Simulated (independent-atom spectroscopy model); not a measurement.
X-ray reflectivity of InSb / AlAs / Al₂O₃ / Si

Simulated: specular X-ray reflectivity by Parratt recursion with Névot-Croce roughness and Henke factors; no beam divergence or background; θ is the grazing angle of incidence, not 2θ. Photon energy 8047.8 eV; layers from the top.

```
layer  density (g/cm³)  thickness (nm)  roughness of its top (nm)
 InSb             5.05              32                       0.91
 AlAs             3.55            28.2                       0.96
Al₂O₃             3.43            3.85                       0.42
   Si             2.33       substrate                       0.62
```

| θ (°) | log₁₀ R |
| --- | --- |
| 0.07 | -0.02 |
| 0.09 | -0.03 |
| 0.11 | -0.04 |
| 0.13 | -0.05 |
| 0.15 | -0.05 |
| 0.17 | -0.07 |
| 0.19 | -0.08 |
| 0.21 | -0.09 |
| 0.23 | -0.11 |
| 0.25 | -0.14 |
| 0.27 | -0.19 |
| 0.29 | -0.29 |
| 0.31 | -0.53 |
| 0.33 | -0.88 |
| 0.35 | -1.04 |
| 0.37 | -1.06 |
| 0.39 | -1.49 |
| 0.41 | -1.59 |
| 0.43 | -1.74 |
| 0.45 | -1.69 |
| 0.47 | -1.66 |
| 0.49 | -2.10 |
| 0.51 | -2.28 |
| 0.53 | -2.16 |
| 0.55 | -2.38 |
| 0.57 | -2.22 |
| 0.59 | -2.22 |
| 0.61 | -2.74 |
| 0.63 | -2.85 |
| 0.65 | -2.62 |
| 0.67 | -2.86 |
| 0.69 | -2.78 |
| 0.71 | -2.65 |
| 0.73 | -3.03 |
| 0.75 | -3.55 |
| 0.77 | -3.08 |
| 0.79 | -3.17 |
| 0.81 | -3.38 |
| 0.83 | -3.13 |
| 0.85 | -3.23 |
| 0.87 | -3.91 |
| 0.89 | -3.73 |
| 0.91 | -3.48 |
| 0.93 | -3.74 |
| 0.95 | -3.73 |
| 0.97 | -3.57 |
| 0.99 | -3.88 |
| 1.01 | -4.51 |
| 1.03 | -4.00 |
| 1.05 | -3.98 |

The reflectivity stays below one half from 0.31° on. Away from its ends the grid shows 10 minima deeper than 0.02 in log₁₀ R, and log₁₀ R is -4.0 at 1.05°. Above the critical angle this step would barely resolve the fastest fringes.
